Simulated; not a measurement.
The relaxed structure here is a generated cell of NiS: the first start was made by placing the elements on the sites of a structure type, and the end was not matched to a known phase here, so it may be hypothetical. Known forms of NiS include space group No. 160.

The end point of a relaxation of NiS. Computed with PBE (plane waves to 420 eV, PAW, scalar-relativistic).

```cif
data_Ni4S4
_chemical_formula_sum 'S4 Ni4'
_space_group_name_H-M_alt 'P 1'
_space_group_IT_number 1
_cell_length_a 5.07203
_cell_length_b 5.07203
_cell_length_c 5.07203
_cell_angle_alpha 109.460
_cell_angle_beta 109.460
_cell_angle_gamma 109.493
loop_
_space_group_symop_operation_xyz
  'x, y, z'
loop_
_atom_site_label
_atom_site_type_symbol
_atom_site_fract_x
_atom_site_fract_y
_atom_site_fract_z
_atom_site_occupancy
S1 S 0.75000 0.75000 0.00000 1
S2 S 0.25000 0.25000 0.00000 1
S3 S 0.25000 0.75000 0.50000 1
S4 S 0.75000 0.25000 0.50000 1
Ni1 Ni 0.23884 0.73884 0.97769 1
Ni2 Ni 0.26116 0.23884 0.50000 1
Ni3 Ni 0.73884 0.76116 0.50000 1
Ni4 Ni 0.76116 0.26116 0.02231 1
```

### Question
Determine the symmetry and give the standard cell with its independent sites.

### Answer
Space group I4/mcm (No. 140); a = b = 5.8575 Å, c = 5.8551 Å, α = β = γ = 90.00°

| atom | site | symmetry | x | y | z |
|---|---|---|---|---|---|
| S | 4a | 422 | 0.0000 | 0.0000 | 0.2500 |
| S | 4b | -42m | 0.0000 | 0.5000 | 0.2500 |
| Ni | 8h | m.2m | 0.2388 | 0.2612 | 0.0000 |

### Question
Give the shortest distances between elements (the closest pairs, up to four, under 3.6 Å).

### Answer
Ni–S 2.46 Å; S–S 2.93 Å; Ni–Ni 2.93 Å.

- Volume per atom: 12.56 Å³
- Band gap: no gap (metallic)
- Density of states at the Fermi level: about 0.44 states/eV/atom (0.05 eV Fermi–Dirac broadening, 11×11×11 k-mesh)
- Magnetic moment: zero (the starting moments vanished)

No spin polarisation in the result: the starting moments vanished. A magnetic state may lie lower.

The run could not lose the symmetry of its start, so the end can be a saddle point.
